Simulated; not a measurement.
TaGe2N4 as a free-standing sheet: computed properties

TaGe₂N₄:
```yaml
crystal:
  lattice:
    - [3.04840, 0.00000, 0.00000]
    - [-1.52420, 2.63999, 0.00000]
    - [0.00000, 0.00000, 41.00000]
  atoms:
    - { symbol: N, position: [0.33333, 0.66667, 0.41107] }
    - { symbol: Ge, position: [0.66667, 0.33333, 0.42503] }
    - { symbol: N, position: [0.66667, 0.33333, 0.47030] }
    - { symbol: Ta, position: [0.00000, 0.00000, 0.50000] }
    - { symbol: N, position: [0.66667, 0.33333, 0.52970] }
    - { symbol: Ge, position: [0.66667, 0.33333, 0.57497] }
    - { symbol: N, position: [0.33333, 0.66667, 0.58893] }
```
The run is spin-polarised; directions of the spins, atom by atom: 0 0 0 ↑ 0 0 0.
The layer is periodic in x and y and isolated along z.

Method: r²SCAN+D4 (plane waves, PAW). Lattice and atoms are relaxed at this level; other levels are named.

Structure:

| Quantity | Result |
|---|---|
| In-plane lattice | a = 3.048 Å |
| Distance between the outermost nuclei | 7.29 Å |

Electronic structure:

| Item | Result |
|---|---|
| Electronic character | metallic |
| Work function | 5.27 eV |

Magnetism:

| Property | Result |
|---|---|
| Magnetic order | ferromagnetic |
| Net moment | 0.12 μB per atom |

Charges:

| Quantity | Result |
|---|---|
| Bader charges | N -1.65 to -1.57, Ge +2.12, Ta +2.22 e |

Space group P-6m2 (MA2Z4 (prismatic core, outer Z over the empty site)-type). The layer was typed in or built on a layer type; whether it exists free-standing was not checked. The r²SCAN+D4 relaxation kept the symmetry of its start; its stability against distortions is not shown here. Magnetic state: ferromagnetic, the only order run, not a proven ground state. The cell computed holds one magnetic atom, so no antiferromagnetic order was within reach. Other orbital occupations within this spin state were not tried. No Hubbard U is applied. Spin–orbit coupling is left out wherever it is not named.

Potentials: the later of the program's two PAW sets.
